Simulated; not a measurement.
## Settings compared: GaNiF2

The input file (plane waves):

```yaml
crystal:
  lattice:
    - [2.939151, 0.0, 0.0]
    - [-1.469576, 2.545383, 0.0]
    - [0.0, 0.0, 11.995957]
  atoms:
    - { symbol: F, position: [0.3333, 0.6667, 0.0804] }
    - { symbol: F, position: [0.6666, 0.3333, 0.5804] }
    - { symbol: F, position: [0.3333, 0.6667, 0.4196] }
    - { symbol: F, position: [0.6667, 0.3334, 0.9196] }
    - { symbol: Ni, position: [0.3333, 0.6667, 0.25] }
    - { symbol: Ni, position: [0.6666, 0.3333, 0.75] }
    - { symbol: Ga, position: [0.0, 0.0, 0.0] }
    - { symbol: Ga, position: [0.0, 0.0, 0.5] }
  symmetry: { tolerance: 0.0003 }
kpoints:
  mp_grid: { grid: [7, 7, 2], shift: [0, 0, 0] }
magnetization:
  spin_polarized: false
scf:
  occupations: { method: cold, width: 0.0784 }
hamiltonian:
  pseudopotentials: { kind: paw }
  xc: pbe
basis:
  ecutwfc: 420
output:
  forces: true
  stress: true
  eigenvalues: true
  write_density: true
  write_potential: true
  elf: true
  volumetric_format: npy
```

Launch command:

```bash
dft run input.yaml --threads 1 --pin off --max-ram 2560MiB --backend cpu --events-out ev --progress --plain --runs-dir out
```

Origin of the cell: a known structure type with other elements, at an estimated volume, so it need not be a known compound.

Output of this run (shortened):

```
SCF iter   1: F=—  HF=-22469.683040 eV  Δρ=2.27e-2  dr2=3.37e-1  defer=7
SCF iter   2: F=—  HF=-22469.658273 eV  S|Δr|=    0.00e0  Δρ=7.97e-3  dr2=4.37e-2  defer=30
SCF iter   3: F=—  HF=-22469.652763 eV  S|Δr|=    0.00e0  Δρ=2.26e-3  dr2=5.29e-3  defer=30
SCF iter   4: F=—  HF=-22469.651950 eV  S|Δr|=    0.00e0  Δρ=7.29e-4  dr2=5.41e-4  defer=30
SCF iter   5: F=—  HF=-22469.651739 eV  S|Δr|=    0.00e0  Δρ=6.16e-4  dr2=4.15e-4  defer=30
SCF iter   6: F=—  HF=-22469.651717 eV  S|Δr|=    0.00e0  Δρ=1.39e-4  dr2=3.18e-5  defer=30
SCF iter   7: F=—  HF=-22469.651732 eV  S|Δr|=    0.00e0  Δρ=4.68e-5  dr2=2.81e-6  defer=30
SCF iter   8: F=—  HF=-22469.651733 eV  S|Δr|=    0.00e0  Δρ=1.54e-5  dr2=1.27e-7  defer=30
SCF iter   9: F=-22469.651733 eV  HF=-22469.651733 eV  S|Δr|=    0.00e0  Δρ=6.65e-6  dr2=2.15e-8
SCF 1 converged in 9 iterations: F = -22469.651733 eV  dr2 = 2.15e-8
SCF converged after 9 iterations
Stability not checked: this state was not tested for a lower state beside it, because cold or Methfessel-Paxton smearing, or corrected tetrahedra, fill the levels in a way that the test cannot read (fill_not_monotonic; […]
Free energy (F): -22469.651733 eV
Harris-Foulkes:  -22469.651733 eV  (|F-HF|=1.15e-8)
Internal energy: -22469.645892 eV  (E = F + TS)
E sigma→0 (E₀):  -22469.649786 eV
Entropy (-TS):   -0.005841 eV (-0.730 meV/atom)
Fermi energy:    12.900013 eV
--- Per-component energies (eV) ---
  E_band       = -880.929044
  E_kinetic    = 1647.295552
  E_local      = -13988.247548  (includes V_loc(G=0)·N_el)
  E_nonlocal   = 2453.841153
  E_hartree    = 5971.140253
  E_xc         = -625.503686
  E_vxc        = -742.002448  (∫ρ·V_xc dr)
  E_paw        = -8071.261486  (= ΣΔE_a)
  E_vpaw       = -2194.112705  (= ΣTr[D̂ρ^β])
  E_aug_tail   = 0.009265  (compensation charges beyond the density's cutoff)
  E_ewald      = -9856.919394
  E_smearing   = -0.005841  (= −TS)
  Σ components = -22469.651733   (vs F -22469.651733, Δ=0.00e0)
--- Forces (eV/Å), atoms counted from 1 ---
  atom   1  F      0.000000    -0.000000     2.804852
  atom   2  F     -0.000000    -0.000000     2.804852
  atom   3  F      0.000000     0.000000    -2.804852
  atom   4  F     -0.000000     0.000000    -2.804852
  atom   5  Ni     0.000000    -0.000000     0.000000
  atom   6  Ni    -0.000000     0.000000    -0.000000
  atom   7  Ga     0.000000     0.000000     0.000000
  atom   8  Ga     0.000000    -0.000000     0.000000
  max |Σ_I F_I| component: 8.10e-18 eV/Å
--- Stress (GPa, compression-positive) ---
       43.949264      -0.000000       0.000000
       -0.000000      43.949264      -0.000000
        0.000000      -0.000000      39.289490
  P = ⅓ Tr σ = 42.3960 GPa (423.960 kbar)
```

The same input was run again with these changes:

1. `hamiltonian.xc` pbe → revpbe; typed moments: none
2. `scf.lower_state_search` default → standard; `hamiltonian.xc` pbe → rpbe
3. `kpoints.mp_grid.grid` [7, 7, 2] → [10, 10, 3]
4. `basis.ecutrho_ratio` default → 1; `scf.max_iter` default → 60

| run | end | SCF iterations | P (GPa) | max force component (eV/Å) | moment (μB) | ΔE(σ→0) (meV/atom) |
| --- | --- | --- | --- | --- | --- | --- |
| base | converged | 9 | 42.40 | 2.805 | – | 0 |
| 1 | converged | 9 | 45.82 | 2.837 | – | – |
| 2 | converged | 9 | 47.11 | 2.850 | – | – |
| 3 | converged | 9 | 41.93 | 2.721 | – | -5.88 |
| 4 | converged | 10 | 84.20 | 2.864 | – | -978.36 |

Energies are compared only where functional, datasets, charge and starting cell are the same.

Not properties of the system: run 4 (a density cutoff below four times the waves').

Caveats of the base run: no spin polarisation, so a magnetic state may lie lower; the given cell is far from equilibrium, with atoms too close or a volume far off; the k mesh is coarse if the cell is a metal.

Run 1: forces of this functional can be a tenth off on datasets made under PBE.
Run 2: forces of this functional can be a tenth off on datasets made under PBE.
Run 4: the cutoff lies below the datasets' advice.

The base run ran for 4.7 s on 1 thread of Intel(R) Xeon(R) Platinum 8488C (Sapphire Rapids) (shared host), peak memory 0.52 GiB, from the program's own first density.
